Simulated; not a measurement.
Q: As₂S₃ in space group P-1 (No. 2; Pearson symbol aP20) is relaxed with the unnamed program at the PBE level (PAW). What lattice parameters of the conventional cell result?

A: a = 5.922 Å, b = 9.091 Å, c = 11.213 Å, α = 98.1°, β = 99.5°, γ = 90.1°.

Q: Give the free coordinates with the occupied sites.

A: In one choice of origin and axes:

```
atom  site  symmetry       x       y       z
----  ----  --------  ------  ------  ------
As      2i         1  0.4303  0.3532  0.3224
As      2i         1  0.8794  0.1751  0.1773
As      2i         1  0.4204  0.6742  0.1754
As      2i         1  0.0374  0.1491  0.6767
S       2i         1  0.0423  0.0720  0.8635
S       2i         1  0.5598  0.1234  0.2542
S       2i         1  0.2117  0.3779  0.7482
S       2i         1  0.0986  0.2565  0.3639
S       2i         1  0.3199  0.7537  0.3629
S       2i         1  0.3155  0.4271  0.1343
```

Q: Is it a metal or does it have a gap at this level?

A: A gap of 2.04 eV, indirect.

The workflow started from a Materials Project entry (that database holds measured and hypothetical structures alike); the Crystallography Open Database files this formula in space group No. 2, but the cells were not matched. Its standing as an ambient phase is unchecked. The cell was relaxed with PBE under the symmetry of its start; its stability against distortions is not shown here. The volume lies over 15 % above that of the usual cell of this phase: another minimum, or an error of the functional. A crystal of weakly bound layers computed without a dispersion correction: the cell and the soft elastic constants depend strongly on that. Spin–orbit coupling is left out wherever it is not named.

Potentials: the later of the program's two PAW sets.
